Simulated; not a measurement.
# Formation energy of ThB (WC-type structure)

Method: r²SCAN, scalar-relativistic; no spin polarisation; PAW, 500 eV, Γ-centred 10×10×10 mesh, 0.05 eV Gaussian smearing; PAW files: the program's generated set soft_2.

The start was a prototype's sites filled with these elements, not a measured cell.

The structure is hexagonal, space group P-6m2 (No. 187). Conventional cell: a = 3.861 Å, b = 3.861 Å, c = 3.211 Å, α = 90.00°, β = 90.00°, γ = 120.00°. Th (site symmetry -6m2) has 6 B at 2.75 Å as nearest neighbours. Around B (site symmetry -6m2) lie 6 Th at 2.75 Å. (Shells end 15 % past the nearest neighbour.)

The elements were computed in their standard states with the same datasets, cutoff and functional (metals past bismuth relaxed, though not below 94.5 % of their measured volumes, the rest of the way estimated from pressure and bulk modulus). Absolute energies hang on the potentials; compare differences alone.

Energy of the relaxed cell (2 atoms, smearing extrapolated to zero): -13400.557 eV. Elements, in eV/atom: Th -13244.567, B -156.554.

Task: What is the formation energy?

Result: [-13400.557 − (1 × -13244.567 + 1 × -156.554)] / 2 = 0.28 eV/atom, or 27 kJ per mole of atoms.

The value is for 0 K, without zero-point energy. A positive value means that this structure is unstable even against the elements at this level.

With 15 valence electrons in the calculation's cell and no magnetic order, the bands, two electrons each, can't all be full or empty: band theory demands a metal. (Only strong correlation, outside this picture, could make a Mott insulator of it.)

No spin–orbit coupling, a notable omission for heavy elements. Spin polarisation wasn't tried.

Wall-clock times with 2 atoms in the input, where recorded: r2SCAN fixed-volume relaxation (5 runs), 26 to 30 s each; r2SCAN single point, 30 s. They ran on 2 threads of Arm Neoverse V1. Launch command: `dft run input.yaml --threads 2 --pin off --max-ram 3072MiB --backend cpu --events-out ev --progress --plain --runs-dir out`. This isn't a like-for-like benchmark. The hosts were shared, and the program was a development build.
